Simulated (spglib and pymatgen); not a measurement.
Space group Pbca (No. 61); a = 5.1503 Å, b = 5.6180 Å, c = 5.7375 Å, α = β = γ = 90.00°

```csv
atom,site,symmetry,x,y,z
Ag,4a,-1,0.0000,0.0000,0.0000
F,8c,1,0.1841,0.1949,0.3713
```

Question: Compute the powder pattern for Co Kα radiation (λ = 1.79026 Å).

Answer: Simulated powder pattern, Co Kα, λ = 1.79026 Å (kinematic, ideal powder, no thermal factors, no anomalous dispersion; the 30 strongest lines at most, above 1 %, up to 2θ = 90°):

| 2θ (°) | d (Å) | I/Imax (%) | hkl |
|---|---|---|---|
| 32.85 | 3.166 | 100 | (111) |
| 36.36 | 2.869 | 20 | (002) |
| 37.16 | 2.809 | 10 | (020) |
| 40.68 | 2.575 | 8.7 | (200) |
| 41.85 | 2.506 | 2.9 | (102) |
| 44.96 | 2.341 | 1.3 | (210) |
| 52.97 | 2.007 | 14 | (022) |
| 55.69 | 1.916 | 12 | (202) |
| 56.27 | 1.898 | 16 | (220) |
| 57.20 | 1.870 | 1.1 | (122) |
| 63.21 | 1.708 | 17 | (113) |
| 64.28 | 1.683 | 18 | (131) |
| 68.87 | 1.583 | 12 | (222) |
| 69.09 | 1.578 | 14 | (311) |
| 77.23 | 1.434 | 1.1 | (004) |
| 79.19 | 1.405 | 2.3 | (040) |
| 87.45 | 1.295 | 5.8 | (133) |
| 88.09 | 1.288 | 1.6 | (400) |
| 88.97 | 1.277 | 4.8 | (024) |

Coordinates from mp-2284 of the Materials Project (computed, not measured). (spglib and pymatgen; tolerance 0.01 Å.)
